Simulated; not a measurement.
Polymorphs of Mg$_{2}$Si

12 relaxations of Mg2Si ended in 9 distinct structures. Computed with PBEsol (plane waves to 420 eV, PAW, scalar-relativistic).

| # | space group | Pearson | type | E − E(lowest) (eV/atom) | V (Å³/atom) | gap (eV, no SOC) | runs ending here |
|---|---|---|---|---|---|---|---|
| 1 | Fm-3m | cF12 | AFLOW prototype AB2_cF12_225_a_c (C1, as in CaF2) | 0.000 | 21.09 | 0.11 | 3 |
| 2 | Pnma | oP12 | AFLOW prototype A2B_oP12_62_2c_c (C23, as in PbCl2) | 0.04 | 19.41 | 0.00 | 2 |
| 3 | P4/nmm | tP6 | – | 0.08 | 19.74 | 0.00 | 1 |
| 4 | Cmce | oS24 | – | 0.15 | 20.39 | 0.00 | 1 |
| 5 | I4₁/amd | tI24 | AFLOW prototype A2B_tI24_141_2e_e (as in HfGa2) | 0.20 | 18.49 | 0.00 | 1 |
| 6 | Fddd | oF24 | AFLOW prototype A2B_oF24_70_e_a (C54, as in TiSi2) | 0.20 | 18.79 | 0.00 | 1 |
| 7 | P-3m1 | hP6 | – | 0.23 | 19.43 | 0.00 | 1 |
| 8 | P4/mmm | tP3 | – | 0.25 | 21.57 | 0.00 | 1 |
| 9 | Fmmm | oF24 | – | 0.97 | 37.92 | 0.00 | 1 |

Fm-3m, cF12, AFLOW prototype AB2_cF12_225_a_c (C1, as in CaF2) is the lowest among the structures calculated here.

```cif
data_Mg8Si4
_chemical_formula_sum 'Mg8 Si4'
_space_group_name_H-M_alt 'Fm-3m'
_space_group_IT_number 225
_space_group_name_Hall '-F 4 2 3'
_cell_length_a 6.32530
_cell_length_b 6.32530
_cell_length_c 6.32530
_cell_angle_alpha 90.000
_cell_angle_beta 90.000
_cell_angle_gamma 90.000
loop_
_atom_site_label
_atom_site_type_symbol
_atom_site_symmetry_multiplicity
_atom_site_Wyckoff_symbol
_atom_site_fract_x
_atom_site_fract_y
_atom_site_fract_z
_atom_site_occupancy
Mg1 Mg 8 c 0.25000 0.25000 0.25000 1
Si1 Si 4 a 0.00000 0.00000 0.00000 1
```
(The calculation used a cell of 3 atoms; values per cell refer to that cell.)

Each run could gain symmetry but not lose that of its start, so entries can be saddle points. From databases, or of a type measured for this composition: Fm-3m, cF12, AFLOW prototype AB2_cF12_225_a_c (C1, as in CaF2); P4/nmm, tP6; the others are generated cells (placed on structure types, drawn at random, substituted or restacked) that were not matched to a known phase here. Static energies at zero pressure. Each cell has its own k-point mesh; energy differences are given only to the digits this allows. No spin polarisation in the result.
